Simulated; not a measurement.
CoAsS in space group P2_13 (No. 198; Co on 4a, As on 4a, S on 4a) at seven volumes, DFT-r²SCAN with PAW potentials, shape and atoms relaxed at each. One row is withheld.

```
V (Å³/atom)  P (GPa)
-----------  -------
13.038         16.79
13.468         10.19
13.898             ?
14.328         -0.01
14.758         -3.92
15.187         -7.21
15.617         -9.95
```

Question: Fit the shown pressures and predict the withheld one.

Answer: Third-order Birch–Murnaghan: P = (3/2)B₀(x^(7/2) − x^(5/2))[1 + (3/4)(B′ − 4)(x − 1)] with x = (V₀/V)^(2/3). Least squares on the six rows gives V₀ = 14.327 Å³/atom, B₀ = 142.0 GPa, B′ = 4.80. At V = 13.898, x = 1.0205 and P = 4.64 GPa. The run itself gave 4.64 GPa.

The workflow started from a Materials Project entry (that database holds measured and hypothetical structures alike); the Crystallography Open Database copy checked does not list it. COD files the formula under space group No. 4, 29. Whether it is the stable phase at ambient conditions was not checked. Symmetry was held in the r²SCAN relaxation; whether a distortion lowers the energy is not shown. No spin polarisation was allowed.

Potentials: the later of the program's two PAW sets.
